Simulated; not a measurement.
## Structure optimisation: vanadium, beta-Sn type

Computed with an electronic-structure code, DFT, r2SCAN, plane waves (500 eV) with PAW, scalar-relativistic. (PAW data from PBE, frozen cores regenerated.)

k-point mesh 14×14×9, Fermi-Dirac smearing 0.05 eV, starting moments 1.00 ×2 μB. Cell and atoms relax.

Starting structure:

```
V
1.0
    -2.36898    2.36898    1.29346
     2.36898   -2.36898    1.29346
     2.36898    2.36898   -1.29346
V
2
Direct
  0.00000 0.00000 0.00000
  0.75000 0.25000 0.50000
```

Q: The pressure at the start is -8.1 GPa. By how much does the volume change?

A: From 14.52 to 13.43 Å³ per atom, -7.5 %. The final cell has a = 2.414 Å, b = 4.993 Å, c = 8.911 Å.

The cell has left the beta-Sn structure type; it ends in C2/c.

Q: How much energy does the relaxation gain?

A: 376.5 meV per atom.

The k-point mesh keeps fewer symmetry operations than the starting structure has, so the cell can leave it.

Q: Which magnetic state does it end in?

A: non-magnetic.

Time and hardware: a run of the r2SCAN relaxation behind this (2 atoms in its input) took 8.7 min of wall time on 2 threads of Intel Xeon Platinum 8488C (Sapphire Rapids), with a peak memory of 0.9 GiB. The host was shared with other jobs. The program was a development build.
